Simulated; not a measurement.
What a change of settings does to a run on RaF₂

The cell is COD entry 1010655, as deposited and not checked against the literature; nothing was relaxed. It is an old determination, and later ones may differ.

First run: DFT, PBE, all-electron LAPW, scalar-relativistic.

Command: `dft run input.yaml --threads 1 --pin off --max-ram 4096MiB --backend cpu --events-out ev --progress --plain --runs-dir out` The run took 1.9 s on 1 thread of AMD EPYC 9R45 96-Core Processor (Zen 5), with other jobs on the host, peak memory 0.33 GiB.

```yaml
crystal:
  lattice:
    - [0.0, 3.184, 3.184]
    - [3.184, 0.0, 3.184]
    - [3.184, 3.184, 0.0]
  atoms:
    - { symbol: Ra, position: [0.0, 0.0, 0.0] }
    - { symbol: F, position: [0.25, 0.25, 0.25] }
    - { symbol: F, position: [0.75, 0.75, 0.75] }
kpoints:
  mp_grid: { grid: [4, 4, 4] }
scf:
  occupations: { method: fermi_dirac, width: 0.03 }
hamiltonian:
  xc: pbe
  pseudopotentials: { kind: all_electron, lapw: { basis_error: 0.0005 } }
output:
  forces: true
  stress: true
  eigenvalues: true
```

Result: converged; pressure 1.82 GPa; gap on the k mesh 6.07 eV; 8 SCF iterations.

Spin–orbit coupling is left out, though it moves levels of the heavy atoms by tenths of an eV or more.

The input is then changed:

```diff
@@ -5,11 +5,12 @@
     - [3.184, 3.184, 0.0]
   atoms:
-    - { symbol: Ra, position: [0.0, 0.0, 0.0] }
-    - { symbol: F, position: [0.25, 0.25, 0.25] }
-    - { symbol: F, position: [0.75, 0.75, 0.75] }
+    - { symbol: Ra, position: [0.0, 0.0, 0.0], spin: 4.0 }
+    - { symbol: F, position: [0.25, 0.25, 0.25], spin: -0.5 }
+    - { symbol: F, position: [0.75, 0.75, 0.75], spin: -4.0 }
 kpoints:
   mp_grid: { grid: [4, 4, 4] }
 scf:
   occupations: { method: fermi_dirac, width: 0.03 }
+  mixing: { algorithm: msr1, beta: 0.05 }
 hamiltonian:
   xc: pbe
@@ -19,3 +20,5 @@
   stress: true
   eigenvalues: true
+magnetization:
+  spin_polarized: true
```

(1) What does the second run give?

Results:

(1) It converged; pressure 1.82 GPa; moment 0.00 μB; 25 SCF iterations.
